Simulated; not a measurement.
## Sb: stiffness from a series of strains

```yaml
crystal:
  lattice:
    - [0.00000, 2.30500, 2.30500]
    - [2.30500, 0.00000, 2.30500]
    - [2.30500, 2.30500, 0.00000]
  atoms:
    - { symbol: Sb, position: [0.00000, 0.00000, 0.00000] }
```

The geometry is COD entry 9013009, unchecked; take it as a test cell.

Spin–orbit coupling is left out, though it moves levels of the heavy atoms by tenths of an eV or more.

Level of theory: DFT, PBEsol, all-electron LAPW, scalar-relativistic.

Numerical set-up: a Γ-centred 12×12×12 k mesh, Fermi–Dirac smearing of 0.05 eV, basis error target 1 meV/atom, no spin polarisation.

The strain is applied along the Cartesian axes of the cell as listed (the other components stay zero). Fractional coordinates are held (clamped ions).

σ is the change of stress from the unstrained cell, whose pressure is 5.17 GPa (positive in compression); in σ tension is positive, so slopes are stress–strain coefficients at that pressure. In a metal the k mesh adds noise.

Only quantities that a quadratic follows smoothly over the whole series are listed; rougher ones are left out.

| εzz | σzz (GPa) | σxx (GPa) |
| --- | --- | --- |
| -0.0300 | -2.94 | -3.12 |
| -0.0100 | -0.97 | -0.91 |
| 0.0000 | 0.00 | 0.00 |
| 0.0100 | 0.67 | 0.88 |
| 0.0200 | 1.09 | 1.81 |
| 0.0300 | 1.63 | 2.69 |

Task: Fit the series and read off the stiffness at zero strain.

Result: Least-squares fits y = p0 + p1 x + p2 x² to the rows give σzz (GPa): p1 = 75.9, p2 = -670; σxx (GPa): p1 = 96, p2 = -250. So C11 = 76 GPa and C12 = 96 GPa, which gives B = (C11 + 2 C12)/3 = 89 GPa.

Task: One run, at εzz = -0.0200, is withheld. Predict its row.

Result: The fits give -1.86, -2.01; the run gave -1.98, -1.97.

Timing: 7 timed runs behind this needed 7.7 to 9.7 s of wall time each (median 8.4 s), on one thread of Arm Neoverse V1 or Arm Neoverse V2. Launch command: `dft run input.yaml --threads 1 --pin off --max-ram 3072MiB --backend cpu --events-out ev --progress --plain --runs-dir out`. The hosts were shared, and the program was a development build.
